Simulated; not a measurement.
SrO in space group P6_3/mmc (No. 194; Sr on 2d, O on 2c) at seven volumes, HSE06 (plane waves, PAW), shape and atoms relaxed at each. One row is withheld.

```
V (Å³/atom)  P (GPa)  gap on the k-mesh (eV)
-----------  -------  ----------------------
18.395          8.62                    4.35
19.001          5.28                    4.26
19.608             ?                       ?
20.214          0.00                    4.02
20.821         -2.06                    3.91
21.427         -3.82                    3.80
22.034         -5.32                    3.69
```

Q: Fit the shown pressures and predict the withheld one.

A: Third-order Birch–Murnaghan: P = (3/2)B₀(x^(7/2) − x^(5/2))[1 + (3/4)(B′ − 4)(x − 1)] with x = (V₀/V)^(2/3). Least squares on the six rows gives V₀ = 20.215 Å³/atom, B₀ = 74.43 GPa, B′ = 4.34. At V = 19.608, x = 1.0205 and P = 2.42 GPa. The run itself gave 2.43 GPa.

Q: Do the same for the gap.

A: A parabola in y = ln(V/V₀) gives E_g = 4.02 + (-3.7)y + (-2)y² eV; at y = -0.0305 the fit, before its coefficients are rounded, gives 4.14 eV. The run gave 4.14 eV.

The workflow started from a Materials Project entry (that database holds measured and hypothetical structures alike); the Crystallography Open Database copy checked does not list it. It is not the phase usual at ambient conditions (space group No. 225). The HSE06 relaxation kept the symmetry of its start; its stability against distortions is not shown here. Spin–orbit coupling is left out wherever it is not named.

Potentials: the later of the program's two PAW sets.
